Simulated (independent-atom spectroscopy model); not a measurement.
Simulated ion backscattering from a thin film (Rutherford cross sections with L'Ecuyer screening, mean atomic weights, no energy loss or resonances); ideal resolution, and atoms about as light as the ion give no peak. Conditions: 2.3 MeV ⁴He ions, scattering angle 150°.

**Question.** Which composition gives this spectrum?

| energy (keV) | relative intensity |
| --- | --- |
| 1884 | 34.3 |
| 1999 | 100.0 |
| 2092 | 64.4 |

In this model the signal per atom, relative to the largest, is 0.267 for the peak at 1884, 0.518 for the peak at 1999, 1.00 for the peak at 2092.

A. Gd₂As₂Pd₅
B. Gd₂As₃Pd₄
C. Gd₂As₂Pd
D. GdAs₂Pd₃

**Answer.** D. Assignments: 1884 As, 1999 Pd, 2092 Gd. Intensity over signal per atom gives As 34.3/0.267 ≈ 130, Pd 100.0/0.518 ≈ 190, Gd 64.4/1.00 ≈ 64, in the ratio 2 : 3 : 1.
